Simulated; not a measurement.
Input:

Input:
```yaml
crystal:
  lattice:
    - [-1.5549459412, 1.5549459412, 2.6934532396]
    - [1.5549459412, -1.5549459412, 2.6934532396]
    - [1.5549459412, 1.5549459412, -2.6934532396]
  atoms:
    - { symbol: Sb, position: [0.0, 0.0, 0.0] }
kpoints:
  mp_grid: { grid: [18, 18, 18] }
  band_path:
    path:
      - [[0.0, 0.0, 0.0], [0.0, 0.0, 0.5], [0.25, 0.25, 0.25], [0.0, 0.5, 0.0], [0.0, 0.0, 0.0], [0.5, 0.5, -0.5], [0.3333204714, 0.6666795286, -0.3333204714]]  # Γ-X-P-N-Γ-M-S
      - [[-0.3333204714, 0.3333204714, 0.3333204714], [0.0, 0.0, 0.0]]  # S_0-Γ
      - [[0.0, 0.0, 0.5], [-0.1666409428, 0.1666409428, 0.5]]  # X-R
      - [[0.5, 0.5, -0.1666409428], [0.5, 0.5, -0.5]]  # G-M
    npoints: 12
basis: { xc_grid: 2 }
hamiltonian:
  xc: lda
  pseudopotentials: { kind: paw }
scf:
  n_extra_bands: 8
  convergence: { dr2_threshold: 0.0000000001 }
  occupations: { method: gaussian, width: 0.05 }
checkpoint: { write: metal.run }
output:
  forces: true
  stress: true
  eigenvalues: true
  cutoff_correction: 700 eV
  dos:
    e_range: [-15.0, 12.0]
    de: 0.05
    nscf_kmesh: { grid: [28, 28, 28] }
    projected: { site_lists: { cell: [Sb] } }
```

Output (shortened):

```
Pseudopotential: Sb, paw, valence charge 15
Functional definition: SPW92
Crystal: 1 atoms, lattice volume = 26.050 Å³
Basis set: ecut = 420 eV, 501 PW (Γ), exchange–correlation on 48×48×48 points (8 copies of the dense FFT grid, shifted against one another)
Bands: 16, of which v1, the nominal top of the filled ones, is band 8 counted from 1 (7 counted from 0)
Symmetry: 16 space group operations
Space group: I4/mmm (ITA 139), of the structure as read, at distance tolerance 3.0e-5 Å
k-points: 480 of 5832
SCF iter   1: F=—  HF=-6335.551364 eV  |F-HF|=—  |Δ(HF+E_count)|=         —  Δρ=6.92e-3  dr2=5.32e-3  ethr=1.77e-3  ⟨swp⟩=6.0  Hψ=42989  notcnv=0  defer=93
preconditioner: auto → Kerker (q_TF=auto, 2.489 Å⁻¹)
SCF iter   2: F=—  HF=-6335.549143 eV  |F-HF|=—  |Δ(HF+E_count)|=   2.22e-3  Δρ=3.86e-3  dr2=1.74e-3  ethr=3.55e-5  ⟨swp⟩=1.4  Hψ=11787  notcnv=0  defer=876
SCF iter   3: F=—  HF=-6335.548469 eV  |F-HF|=—  |Δ(HF+E_count)|=   6.75e-4  Δρ=6.36e-4  dr2=1.23e-4  ethr=1.16e-5  ⟨swp⟩=2.0  Hψ=8441  notcnv=0  defer=876
SCF iter   4: F=—  HF=-6335.548410 eV  |F-HF|=—  |Δ(HF+E_count)|=   5.90e-5  Δρ=2.36e-4  dr2=2.16e-5  ethr=8.19e-7  ⟨swp⟩=2.0  Hψ=9386  notcnv=0  defer=876
SCF iter   5: F=—  HF=-6335.548403 eV  |F-HF|=—  |Δ(HF+E_count)|=   6.38e-6  Δρ=1.29e-4  dr2=5.00e-6  ethr=1.44e-7  ⟨swp⟩=1.0  Hψ=6109  notcnv=0  defer=876
SCF iter   6: F=—  HF=-6335.548401 eV  |F-HF|=—  |Δ(HF+E_count)|=   2.39e-6  Δρ=4.33e-5  dr2=4.69e-7  ethr=3.33e-8  ⟨swp⟩=2.7  Hψ=9714  notcnv=0  defer=876
SCF iter   7: F=—  HF=-6335.548400 eV  |F-HF|=—  |Δ(HF+E_count)|=   5.46e-7  Δρ=3.38e-6  dr2=3.40e-9  ethr=3.12e-9  ⟨swp⟩=2.0  Hψ=9630  notcnv=0  defer=876
SCF iter   8: F=-6335.548400 eV  HF=-6335.548400 eV  |F-HF|=5.73e-11  |Δ(HF+E_count)|=   2.08e-9  Δρ=4.97e-7  dr2=5.44e-11  ethr=1.00e-12  ⟨swp⟩=8.2  Hψ=40314  notcnv=0
SCF 1 converged in 8 iterations: F = -6335.548400 eV  dr2 = 5.44e-11
NSCF: frozen V_eff on 112 k-points
NSCF: frozen V_eff on 1639 k-points
SCF converged after 8 iterations
Free energy (F): -6335.548400 eV
Harris-Foulkes:  -6335.548400 eV  (|F-HF|=5.73e-11)
Internal energy: -6335.547361 eV  (E = F + TS)
E sigma→0 (E₀):  -6335.547880 eV
Entropy (-TS):   -0.001040 eV (-1.040 meV/atom)
Estimated correction to a cutoff of 700 eV: -0.001665 eV
Fermi energy:    11.895210 eV
--- Per-component energies (eV) ---
  E_band       = -140.531662
  E_kinetic    = 208.763537
  E_local      = -1417.926200  (includes V_loc(G=0)·N_el)
  E_nonlocal   = 365.773186
  E_hartree    = 647.331554
  E_xc         = -138.448785
  E_vxc        = -98.047935  (∫ρ·V_xc dr)
  E_paw        = -4425.762667  (= ΣΔE_a)
  E_vpaw       = -493.757030  (= ΣTr[D̂ρ^β])
  E_aug_tail   = -0.000002  (compensation charges beyond the density's cutoff)
  E_ewald      = -1575.836808
  E_core_change = 0.558824  (= ΣΔE_core)
  E_smearing   = -0.001040  (= −TS)
  E_closure    =  0.000000  (closes the sum)
  Σ components = -6335.548400   (vs F -6335.548400, Δ=0.00e0)
  [band-id]    e_kinetic+e_local+e_nonlocal+2·e_hartree+e_vxc+e_vpaw+e_augmentation_tail = -140.531335   (vs E_band -140.531662, Δ=3.27e-4)
--- Forces (eV/Å), atoms counted from 1 ---
  atom   1  Sb     0.00000000     0.00000000     0.00000000
  max |Σ_I F_I| component: 0.0 eV/Å
--- Stress (GPa, compression-positive) ---
       -0.007759       0.000000       0.000000
        0.000000      -0.007759       0.000000
        0.000000       0.000000      -0.006782
  P = ⅓ Tr σ = -0.0074 GPa (-0.074 kbar)
--- Band table (eV; the first three rows and the last of 480) ---
  k-point 0: bands = ["-17.3738", "-17.3189", "-17.2762", "-17.2762", "-17.2145", "-1.3635", "16.6105", "17.4876", "17.4876", "22.0647", "22.6154", "23.1576", "23.4337", "23.5050", "23.5050", "24.5762"]
  k-point 1: bands = ["-17.3671", "-17.3163", "-17.2781", "-17.2754", "-17.2170", "-1.2671", "16.4426", "16.9410", "17.0984", "21.5872", "22.6021", "22.7475", "23.2180", "24.7001", "24.7612", "25.0761"]
  k-point 2: bands = ["-17.3475", "-17.3090", "-17.2835", "-17.2732", "-17.2242", "-0.9779", "15.8199", "15.9710", "16.1780", "20.3804", "22.2341", "23.3363", "24.2754", "25.3624", "26.3659", "26.4053"]
  k-point 479: bands = ["-17.3948", "-17.3305", "-17.2194", "-17.2194", "-17.2007", "2.4068", "6.0296", "14.1075", "14.1075", "18.1287", "18.3195", "33.1869", "33.4709", "33.4709", "33.5098", "33.6684"]
```

Cost: roughly 60 core-seconds on shared cores.

The workflow started from an entry of the Crystallography Open Database (COD), which files this formula under 5 space groups. It is not the phase usual at ambient conditions (space group No. 166). Symmetry was held in the LDA relaxation. At this level the phase is mechanically unstable. The volume moved by 16 % from the start of the relaxation. Scalar-relativistic: spin–orbit coupling is off unless named, which matters more the heavier the elements.

Potentials: the later of the program's two PAW sets.

The program is a plane-wave DFT code.
